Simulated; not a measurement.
Given:

Starting cell, Ca₃AsN (anti-perovskite):

```xyz
5
Lattice="4.7386 0.0000 0.0000 0.0000 4.7386 0.0000 0.0000 0.0000 4.7386" Properties=species:S:1:pos:R:3 pbc="T T T"
Ca     2.3693     2.3693     0.0000
Ca     0.0000     2.3693     2.3693
Ca     2.3693     0.0000     2.3693
As     0.0000     0.0000     0.0000
N      2.3693     2.3693     2.3693
```

In this cell atom 4 (As, nearest neighbour Ca at 3.351 Å; its periodic images, 4.7 Å or more away, move with it) is moved by s along Cartesian x, unit vector (1.000, 0.000, 0.000); all other atoms and the cell stay fixed.

Calculation: r2SCAN (plane waves to 500 eV, PAW, scalar-relativistic). k mesh 6×6×6 (Γ-centred), Fermi-Dirac smearing 0.05 eV. The energy includes the smearing's −TS. Ca3AsN was relaxed with its symmetry unable to fall. This structure of Ca3AsN comes from the Materials Project and wasn't matched to a measured cell, so whether it has been observed is unchecked. ΔE is measured from the undisplaced structure.

The scan covers s from -0.670 to 0.670 Å in 11 points.

Is the energy the same for equal positive and negative displacements?

Even: the same for both signs. With its periodic images moving along, the atom's site symmetry in this cell is m-3m.

What force acts on the atom along the line at s = -0.670 Å?

1.87 eV/Å.

What is the force constant k = d²E/ds² of this move at s = 0?

2.11 eV/Å².

(For displaced atoms, the force is minus the slope of the energy, and its curvature is a force constant, which sets phonon frequencies.)
